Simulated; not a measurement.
A run. Input:

Input:
```yaml
crystal:
  lattice:
    - [5.8874162035, 0.0, 0.0]
    - [0.0, 5.2781501876, 0.0]
    - [0.0, 0.0, 4.9202287118]
  atoms:
    - { symbol: Tl, position: [0.2658437008, 0.5160529697, 0.25] }
    - { symbol: Tl, position: [0.7341562992, 0.4839470303, 0.75] }
    - { symbol: Tl, position: [0.2658437008, 0.9839470303, 0.75] }
    - { symbol: Tl, position: [0.7341562992, 0.0160529697, 0.25] }
    - { symbol: F, position: [0.8599378699, 0.5686084056, 0.25] }
    - { symbol: F, position: [0.1400621301, 0.4313915944, 0.75] }
    - { symbol: F, position: [0.8599378699, 0.9313915944, 0.75] }
    - { symbol: F, position: [0.1400621301, 0.0686084056, 0.25] }
kpoints:
  mp_grid: { grid: [5, 5, 6] }
  band_path:
    path:
      - [[0.0, 0.0, 0.0], [0.5, 0.0, 0.0], [0.5, 0.5, 0.0], [0.0, 0.5, 0.0], [0.0, 0.0, 0.0], [0.0, 0.0, 0.5], [0.5, 0.0, 0.5], [0.5, 0.5, 0.5], [0.0, 0.5, 0.5], [0.0, 0.0, 0.5]]  # Γ-X-S-Y-Γ-Z-U-R-T-Z
      - [[0.5, 0.0, 0.0], [0.5, 0.0, 0.5]]  # X-U
      - [[0.0, 0.5, 0.0], [0.0, 0.5, 0.5]]  # Y-T
      - [[0.5, 0.5, 0.0], [0.5, 0.5, 0.5]]  # S-R
      - [VBM, CBM]
    npoints: 9
basis: { xc_grid: 2 }
hamiltonian:
  xc: lda
  pseudopotentials: { paw: { folder: ./paw }, kind: paw }
scf:
  n_extra_bands: 16
  convergence: { dr2_threshold: 0.0000000001 }
  occupations: { method: fixed }
checkpoint: { write: static.run }
output:
  forces: true
  stress: true
  eigenvalues: true
  cutoff_correction: 700 eV
  dos:
    e_range: [-15.0, 12.0]
    de: 0.05
    nscf_kmesh: { grid: [7, 8, 9] }
    projected: { site_lists: { cell: [F, Tl] } }
```

Output (shortened):

```
Pseudopotential: Tl, paw, valence charge 13
Pseudopotential: F, paw, valence charge 7
Functional definition: SPW92
Crystal: 8 atoms, lattice volume = 152.894 Å³
Basis set: ecut = 420 eV, 2979 PW (Γ), exchange–correlation on 80×72×72 points (8 copies of the dense FFT grid, shifted against one another)
Bands: 56, of which v1, the nominal top of the filled ones, is band 40 counted from 1 (39 counted from 0)
Symmetry: 8 space group operations
Space group: Pbcm (ITA 57), of the structure as read, at distance tolerance 5.3e-5 Å
k-points: 36 of 150
SCF iter   1: F=—  HF=-47798.580351 eV  |F-HF|=—  |Δ(HF+E_count)|=         —  Δρ=3.18e-1  dr2=1.88e2  ethr=3.10e-3  ⟨swp⟩=4.5  Hψ=6595  notcnv=0  defer=477
preconditioner: auto → Resta (q_TF=auto, 2.449 Å⁻¹)
SCF iter   2: F=—  HF=-47780.683849 eV  |F-HF|=—  |Δ(HF+E_count)|=    1.79e1  Δρ=2.10e-1  dr2=3.81e1  ethr=3.10e-3  ⟨swp⟩=4.0  Hψ=5926  notcnv=0  defer=389
SCF iter   3: F=—  HF=-47770.471829 eV  |F-HF|=—  |Δ(HF+E_count)|=    1.02e1  Δρ=5.36e-2  dr2=2.88e0  ethr=3.10e-3  ⟨swp⟩=2.8  Hψ=4053  notcnv=0  defer=454
SCF iter   4: F=—  HF=-47769.920961 eV  |F-HF|=—  |Δ(HF+E_count)|=   5.51e-1  Δρ=1.98e-2  dr2=6.25e-1  ethr=3.10e-3  ⟨swp⟩=2.0  Hψ=3958  notcnv=0  defer=399
SCF iter   5: F=—  HF=-47769.780759 eV  |F-HF|=—  |Δ(HF+E_count)|=   1.40e-1  Δρ=4.07e-3  dr2=4.97e-2  ethr=7.81e-4  ⟨swp⟩=2.0  Hψ=2363  notcnv=0  defer=497
SCF iter   6: F=—  HF=-47769.770496 eV  |F-HF|=—  |Δ(HF+E_count)|=   1.03e-2  Δρ=2.23e-3  dr2=1.01e-2  ethr=6.21e-5  ⟨swp⟩=2.2  Hψ=2228  notcnv=0  defer=503
SCF iter   7: F=—  HF=-47769.768305 eV  |F-HF|=—  |Δ(HF+E_count)|=   2.19e-3  Δρ=6.88e-4  dr2=1.03e-3  ethr=1.27e-5  ⟨swp⟩=2.0  Hψ=2067  notcnv=0  defer=504
SCF iter   8: F=—  HF=-47769.768096 eV  |F-HF|=—  |Δ(HF+E_count)|=   2.09e-4  Δρ=3.10e-4  dr2=1.89e-4  ethr=1.28e-6  ⟨swp⟩=1.9  Hψ=1862  notcnv=0  defer=477
SCF iter  12: F=-47769.768054 eV  HF=-47769.768054 eV  |F-HF|=2.18e-11  |Δ(HF+E_count)|=  1.67e-10  Δρ=1.56e-7  dr2=4.48e-11  ethr=1.00e-12  ⟨swp⟩=13.7  Hψ=12581  notcnv=0
SCF 1 converged in 12 iterations: F = -47769.768054 eV  dr2 = 4.48e-11
NSCF: frozen V_eff on 64 k-points
NSCF: frozen V_eff on 64 k-points
NSCF: frozen V_eff on 64 k-points
NSCF: frozen V_eff on 64 k-points
NSCF: frozen V_eff on 53 k-points
NSCF: frozen V_eff on 12 k-points
NSCF: frozen V_eff on 24 k-points
NSCF: frozen V_eff on 12 k-points
NSCF: frozen V_eff on 17 k-points
NSCF: frozen V_eff on 5 k-points
NSCF: frozen V_eff on 17 k-points
NSCF: frozen V_eff on 5 k-points
NSCF: frozen V_eff on 17 k-points
NSCF: frozen V_eff on 5 k-points
NSCF: frozen V_eff on 17 k-points
NSCF: frozen V_eff on 5 k-points
NSCF: frozen V_eff on 122 k-points
NSCF: frozen V_eff on 100 k-points
SCF converged after 12 iterations
Free energy (F): -47769.768054 eV
Harris-Foulkes:  -47769.768054 eV  (|F-HF|=2.18e-11)
Internal energy: -47769.768054 eV  (E = F + TS)
E sigma→0 (E₀):  -47769.768054 eV
Estimated correction to a cutoff of 700 eV: -0.023469 eV
Fermi energy:    6.307482 eV
--- Per-component energies (eV) ---
  E_band       = -108.204741
  E_kinetic    = 1850.408864
  E_local      = -5713.338250  (includes V_loc(G=0)·N_el)
  E_nonlocal   = 1636.798510
  E_hartree    = 2132.637161
  E_xc         = -1041.980224
  E_vxc        = -889.045918  (∫ρ·V_xc dr)
  E_paw        = -40315.632073  (= ΣΔE_a)
  E_vpaw       = -1258.304567  (= ΣTr[D̂ρ^β])
  E_aug_tail   = 0.002618  (compensation charges beyond the density's cutoff)
  E_ewald      = -6318.551901
  E_core_change = -0.112758  (= ΣΔE_core)
  E_smearing   =  0.000000  (= −TS)
  E_closure    =  0.000000  (closes the sum)
  Σ components = -47769.768054   (vs F -47769.768054, Δ=0.00e0)
  [band-id]    e_kinetic+e_local+e_nonlocal+2·e_hartree+e_vxc+e_vpaw+e_augmentation_tail = -108.204422   (vs E_band -108.204741, Δ=3.19e-4)
--- Forces (eV/Å), atoms counted from 1 ---
  atom   1  Tl     0.00038104     0.00009022     0.00000000
  atom   2  Tl    -0.00038104    -0.00009022     0.00000000
  atom   3  Tl     0.00038104    -0.00009022     0.00000000
  atom   4  Tl    -0.00038104     0.00009022     0.00000000
  atom   5  F     -0.00034064    -0.00114160     0.00000000
  atom   6  F      0.00034064     0.00114160     0.00000000
  atom   7  F     -0.00034064     0.00114160     0.00000000
  atom   8  F      0.00034064    -0.00114160     0.00000000
  max |Σ_I F_I| component: 0.00e0 eV/Å
--- Stress (GPa, compression-positive) ---
        0.004592       0.000000       0.000000
        0.000000      -0.004427       0.000000
        0.000000       0.000000       0.005237
  P = ⅓ Tr σ = 0.0018 GPa (0.018 kbar)
--- Band table (eV; the first three rows and the last of 36) ---
  k-point 0: bands = ["-14.8130", "-14.5329", "-14.5171", "-14.5057", "-2.9457", "-2.9014", "-2.8769", "-2.8206", "-2.7965", "-2.6762", "-2.6720", "-2.6049", "-2.5640", "-2.5264", "-2.5149", "-2.4730", "-2.4671", "-2.4534", "-2.4516", "-2.4263", "-2.3879", …
  k-point 1: bands = ["-14.7902", "-14.5287", "-14.5238", "-14.5150", "-2.9102", "-2.8695", "-2.8616", "-2.7943", "-2.7771", "-2.6839", "-2.6658", "-2.6053", "-2.5935", "-2.5395", "-2.5269", "-2.4931", "-2.4793", "-2.4777", "-2.4547", "-2.4033", "-2.3946", …
  k-point 2: bands = ["-14.7293", "-14.5751", "-14.5196", "-14.5116", "-2.8206", "-2.8103", "-2.7821", "-2.7230", "-2.7145", "-2.7119", "-2.6341", "-2.6294", "-2.6081", "-2.5923", "-2.5870", "-2.5460", "-2.5075", "-2.5035", "-2.5009", "-2.4486", "-2.4213", …
  k-point 35: bands = ["-14.5935", "-14.5935", "-14.5519", "-14.5519", "-2.8343", "-2.8343", "-2.8218", "-2.8218", "-2.7444", "-2.7444", "-2.7336", "-2.7336", "-2.6555", "-2.6555", "-2.6349", "-2.6349", "-2.4593", "-2.4593", "-2.4503", "-2.4503", "-2.4243", …
```

Cost: around 100 core-seconds (rough) on shared cores.

The first step of the workflow began from a Materials Project structure, measured or hypothetical; the Crystallography Open Database files this formula in space group No. 57, but the cells were not matched. Whether it is the stable phase at ambient conditions was not checked. The LDA relaxation kept the symmetry of its start; whether a distortion lowers the energy is not shown. A layered crystal computed without a dispersion correction: the cell and the soft elastic constants can depend on that. Spin–orbit coupling is left out wherever it is not named.

Potentials: the earlier of the program's two PAW sets. The files were generated under PBE; for other functionals the program regenerates the frozen cores, and for LDA and PBEsol the local potential too.

The program is a plane-wave DFT code.
